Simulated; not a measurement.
BaAl$_{2}$ (cubic Laves, MgCu2 type)

```yaml
crystal:
  lattice:
    - [0.00000, 4.25405, 4.25405]
    - [4.25405, 0.00000, 4.25405]
    - [4.25405, 4.25405, 0.00000]
  atoms:
    - { symbol: Ba, position: [0.00000, 0.00000, 0.00000] }
    - { symbol: Ba, position: [0.25000, 0.25000, 0.25000] }
    - { symbol: Al, position: [0.62500, 0.62500, 0.62500] }
    - { symbol: Al, position: [0.12500, 0.62500, 0.62500] }
    - { symbol: Al, position: [0.62500, 0.62500, 0.12500] }
    - { symbol: Al, position: [0.62500, 0.12500, 0.62500] }
```

The slice is a {100} plane (indices of the conventional cell) through the point (0.625, 0.625, 0.125) (fractional), spanned by u = [100] and v = [0 1 -1] in vectors of this cell: u (6.02 Å) and v (6.02 Å, at 90° to u). It covers one period; positions are fractions (u, v).

These are r2SCAN (plane waves to 500 eV, PAW, scalar-relativistic) values and carry that method's errors. k mesh 10×10×10. These are valence fields of a PAW run, semicore shells included where kept as valence: close to a nucleus they are smooth pseudo fields. BaAl2 was relaxed with its symmetry unable to fall. This structure of BaAl2 comes from the Materials Project and wasn't matched to a measured cell, so whether it has been observed is unchecked.

Three fields on this plane, each scaled to ten steps between its own extremes (0 low, 9 high; the total valence density on a logarithmic scale, the potential cut 8 eV below its top; x marks points blanked near nuclei; v = 0 in the bottom row):

Map A
```
|xxxx06888755455788860xxx|
|xxxx27887643334678872xxx|
|xxx1588864200024688851xx|
|003689875200000257898630|
|567899874100000147899876|
|778999874000000047899987|
|567899874100000147899876|
|003689875200000257898630|
|xxx1588864200024688851xx|
|xxxx27887643334678872xxx|
|xxxx06888755455788860xxx|
|xxxx05888765556788850xxx|
|xxxx06888755455788860xxx|
|xxxx27887643334678872xxx|
|xxx1588864200024688851xx|
|003689875200000257898630|
|567899874100000147899876|
|778999874000000047899987|
|567899874100000147899876|
|003689875200000257898630|
|xxx1588864200024688851xx|
|xxxx27887643334678872xxx|
|xxxx06888755455788860xxx|
|xxxx05888765556788850xxx|
```

Map B
```
|xxxx44210001110001244xxx|
|xxxx43211123332111234xxx|
|xxx4432223456543222344xx|
|554433223467876432233445|
|444432223579997532223444|
|444332224689998642223344|
|444432223579997532223444|
|554433223467876432233445|
|xxx4432223456543222344xx|
|xxxx43211123332111234xxx|
|xxxx44210001110001244xxx|
|xxxx54310000000001345xxx|
|xxxx44210001110001244xxx|
|xxxx43211123332111234xxx|
|xxx4432223456543222344xx|
|554433223467876432233445|
|444432223579997532223444|
|444332224689998642223344|
|444432223579997532223444|
|554433223467876432233445|
|xxx4432223456543222344xx|
|xxxx43211123332111234xxx|
|xxxx44210001110001244xxx|
|xxxx54310000000001345xxx|
```

Map C
```
|xxxx88631000000013688xxx|
|xxxx87520012221002578xxx|
|xxx8864101356531014688xx|
|888875211268886211257888|
|888764201479997410246788|
|887754101489998410145778|
|888764201479997410246788|
|888875211268886211257888|
|xxx8864101356531014688xx|
|xxxx87520012221002578xxx|
|xxxx88631000000013688xxx|
|xxxx88641000000014688xxx|
|xxxx88631000000013688xxx|
|xxxx87520012221002578xxx|
|xxx8864101356531014688xx|
|888875211268886211257888|
|888764201479997410246788|
|887754101489998410145778|
|888764201479997410246788|
|888875211268886211257888|
|xxx8864101356531014688xx|
|xxxx87520012221002578xxx|
|xxxx88631000000013688xxx|
|xxxx88641000000014688xxx|
```

Assign the maps to these fields: electron localisation function (ELF); valence electron density; electrostatic potential energy of an electron, from the cell's mean.

A is the electrostatic potential energy of an electron, from the cell's mean; B is the valence electron density; C is the electron localisation function (ELF).
